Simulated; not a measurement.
Computed properties of AlO₂

AlO$_{2}$:
```
CELL_PARAMETERS angstrom
      9.34973     0.00000     0.00000
      0.00000     2.91684     0.00000
      0.00000     0.00000     4.82042
ATOMIC_POSITIONS crystal
  Al 0.66291 0.25000 0.54169
  Al 0.33709 0.75000 0.45831
  Al 0.83709 0.75000 0.04169
  Al 0.16291 0.25000 0.95831
  O  0.53135 0.75000 0.34530
  O  0.46865 0.25000 0.65470
  O  0.96865 0.25000 0.84530
  O  0.03135 0.75000 0.15470
  O  0.22907 0.75000 0.77029
  O  0.77093 0.25000 0.22971
  O  0.27093 0.25000 0.27029
  O  0.72907 0.75000 0.72971
```
The run is spin-polarised; directions of the spins, atom by atom: 0 0 0 0 ↑ ↑ ↑ ↑ 0 0 0 0.

Space group Pnma (No. 62); conventional cell a = 9.3497 Å, b = 2.9168 Å, c = 4.8204 Å, α = β = γ = 90.00°.

Method: DFT-PBE with PAW potentials. Geometry: relaxed at this level of theory. Other levels are named where they apply.

### Cell and energy

```
Item                                                          Result
-----------------------------------------------------  -------------
Volume per atom                                             10.96 Å³
Density                                                   2.98 g/cm³
Formation energy from the elements (no fitted shifts)  -2.11 eV/atom
```

### Electronic structure

```
Property                                                                                                                                                           Result
----------------------------------------  -------------------------------------------------------------------------------------------------------------------------------
Band gap                                                                                                                                               0.13 eV (indirect)
Valence-band maximum                                                                                                                                                 at Γ
Conduction-band minimum                   on the Y–Γ line, 45 % of the way from Y (k = 0.000, 0.276, 0.000 in fractions of the reciprocal vectors) (2 equivalent valleys)
Smallest direct gap on the standard path                                                                                                                          0.42 eV
Electron effective mass                                                                                                              0.93, 1.2, 2.0 mₑ (principal values)
Hole effective mass                                                                                                                        2.4 along y, 0.97 along z (mₑ)
```

### Magnetism

```
Quantity                   Value
--------------  ----------------
Magnetic order     ferromagnetic
Net moment      0.33 μB per atom
```

The workflow started from a Materials Project entry (that database holds measured and hypothetical structures alike); the Crystallography Open Database copy checked does not list it. Its standing as an ambient phase is unchecked. The cell was relaxed with PBE under the symmetry of its start; its stability against distortions is not shown here. Magnetic state: ferromagnetic, chosen from 4 collinear starts compared on coarse meshes (ties went to the first, and starts can fall back to one state), not a proven ground state. No Hubbard U is applied. The references are the lowest solids computed at this level, not always the standard phases (solids in place of the gases).

Potentials: the later of the program's two PAW sets.
